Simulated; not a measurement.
ZrIr, in the lowest of the structures calculated here: Pm-3m (No. 221), cP2, CsCl type; a = 3.2683 Å, b = 3.2683 Å, c = 3.2683 Å, α = 90.00°, β = 90.00°, γ = 90.00°; Zr 1b (0.500, 0.500, 0.500); Ir 1a (0.000, 0.000, 0.000). Calculation: PBEsol (plane waves to 420 eV, PAW, scalar-relativistic). Element references, the lowest calculated here: Zr (P6/mmm, not the ambient form), Ir (Fm-3m).

Total energies (eV/atom, σ → 0; comparable only within this code, potentials and settings):

```tsv
phase	E (eV/atom)
ZrIr (Pm-3m)	-7964.594
Zr (P6/mmm)	-4128.645
Ir (Fm-3m)	-11799.034
Zr2Ir (I4/mcm)	-6686.100
ZrIr3 (Pm-3m)	-9882.173
```

Question: What is the formation energy of this Pm-3m form of ZrIr from the elements?

Answer: E_f = -7964.594 − [1 × (-4128.645) + 1 × (-11799.034)] / 2 = -0.75 eV/atom (-1.5 eV per formula unit).

Question: Is it stable against the other phases calculated?

Answer: Yes: the most favourable decomposition, ZrIr → 0.4 Zr2Ir + 0.2 ZrIr3 (Zr2Ir I4/mcm, ZrIr3 Pm-3m), costs 0.06 eV/atom.

Question: Over what range of chemical potentials is ZrIr stable among the phases calculated here? Give the corners of its window as Δμ = μ − μ(element).

Answer: 
```csv
in equilibrium with,Δμ(Ir) (eV),Δμ(Zr) (eV)
Zr2Ir,-1.04,-0.47
ZrIr3,-0.72,-0.79
```

At every corner Σ nΔμ equals the formation energy, about -1.5 eV per formula unit; the corners carry the error of several atoms' energies, a few 0.01 eV.

This is the hull of the energies calculated here, no anion corrections; phases that were not calculated are missing from it. Values are rounded to 0.01 eV/atom. Spin-orbit coupling is missing from these energies, which matters for elements this heavy. The compounds carry no spin polarisation.
